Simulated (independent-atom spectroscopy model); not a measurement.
**Ba₃Mn₂O₈: X-ray fluorescence**

Material: Ba₃Mn₂O₈, density 5.346 g/cm³ (from a cell in the Crystallography Open Database). Simulated primary fluorescence of a thick homogeneous sample (Sherman equation, xraylib cascade cross sections); no secondary enhancement or detector response. Only a fixed set of main lines is modelled (Kα, Kβ; from Sc Lℓ, Lη, Lα, Lβ1-4,6,15, Lγ1-3; from Gd Mα and Mβ, which are rough), and Siegbahn partners within 80 eV are merged at their weighted mean. Lines under 1 keV or 0.3 % are left out.

Conditions: 22.163 keV photons, incidence 45°, take-off 45° from the surface.

```tsv
energy (keV)	assignment	relative intensity	depth (μm)
3.954	Ba Lℓ	2.9	3.8
4.331	Ba Lη	1.5	4.7
4.465	Ba Lα1,2	100.0	5.0
4.827	Ba Lβ1	72.1	6.1
4.897	Ba Lβ3,4	50.8	6.3
4.994	Ba Lβ6	1.1	6.6
5.157	Ba Lβ2,15	22.2	7.1
5.531	Ba Lγ1	6.7	3.5
5.804	Ba Lγ2,3	5.5	3.0
5.895	Mn Kα1,2	97.0	3.1
6.490	Mn Kβ1,3	14.4	3.4
```

The depth is the 1/e sampling depth of each line in this geometry.

**Question.** How do the shares of the listed intensity compare with the atomic fractions?

**Answer.** Ba: 70.2 % of the intensity, 23.1 % of the atoms; Mn: 29.8 % of the intensity, 15.4 % of the atoms. Excitation, fluorescence yield and absorption in the matrix differ from line to line. No peak is listed for O (not excited, outside the range or under the cut).
